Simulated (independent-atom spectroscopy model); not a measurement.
**X-ray reflectivity of Al₂O₃ / NbN / Sc / TaN / SrTiO₃**

Model calculation of the specular X-ray reflectivity by Parratt recursion with Névot-Croce roughness and Henke factors; no beam divergence or background; θ is the grazing angle of incidence, not 2θ. Photon energy 6930.3 eV; layers from the top.

| layer | density (g/cm³) | thickness (nm) | roughness of its top (nm) |
| --- | --- | --- | --- |
| Al₂O₃ | 3.61 | 2.94 | 0.48 |
| NbN | 7.53 | 7.82 | 0.44 |
| Sc | 2.8 | 52.2 | 0.81 |
| TaN | 13.42 | 10.2 | 0.55 |
| SrTiO₃ | 5.12 | substrate | 0.36 |

(θ (°), log₁₀ R): (0.070, -0.01), (0.090, -0.01), (0.110, -0.01), (0.130, -0.01), (0.150, -0.01), (0.170, -0.02), (0.190, -0.02), (0.210, -0.02), (0.230, -0.03), (0.250, -0.03), (0.270, -0.04), (0.290, -0.06), (0.310, -0.08), (0.330, -0.10), (0.350, -0.10), (0.370, -0.26), (0.390, -0.14), (0.410, -0.20), (0.430, -0.63), (0.450, -0.25), (0.470, -0.30), (0.490, -1.10), (0.510, -0.54), (0.530, -0.44), (0.550, -1.00), (0.570, -1.29), (0.590, -0.74), (0.610, -1.03), (0.630, -1.92), (0.650, -1.48), (0.670, -1.56), (0.690, -2.04), (0.710, -2.33), (0.730, -2.70), (0.750, -3.49), (0.770, -3.11), (0.790, -2.13), (0.810, -1.91), (0.830, -2.26), (0.850, -2.65)

The reflectivity stays below one half from 0.47° on. Away from its ends the grid shows 6 minima deeper than 0.02 in log₁₀ R, and log₁₀ R is -2.6 at 0.85°. Above the critical angle this step would barely resolve the fastest fringes.
